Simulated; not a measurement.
## How the vibrations of MgRh change with volume

Method: DFT PBEsol, scalar-relativistic, plane waves, PAW. Cutoff 420 eV, 14×14×14 k-points (Γ-centred), Fermi-Dirac smearing of 0.15 eV. No spin polarisation. Phonons by linear response, acoustic sum rule imposed.

Relaxed structure:
```
Mg Rh
1.0
     3.08538    0.00000    0.00000
     0.00000    3.08538    0.00000
     0.00000    0.00000    3.08538
Mg Rh
1 1
Cartesian
  0.0000 0.0000 0.0000
  1.5427 1.5427 1.5427
```

In a metal, frequencies depend on the k mesh and the smearing, soft modes most.


Question: Give the optical frequencies at Γ (cm⁻¹) at the three volumes and the mode Grüneisen parameters.

Answer:
```csv
0.98 V,V,1.02 V,γ,degeneracy
296,286,276,1.68,3
```

Question: What pressures hold the two strained cells, and what bulk modulus follows?

Answer: 2.66 GPa at 0.98 V and -2.39 GPa at 1.02 V, so B = −dP/d ln V ≈ 126 GPa.

Timing: 6 of the runs behind this took 2.5 to 40 s of wall time each (median 23 s), on one thread of Arm Neoverse V1 or Arm Neoverse V2. The hosts were shared, so the times are rough. The program was a development build.
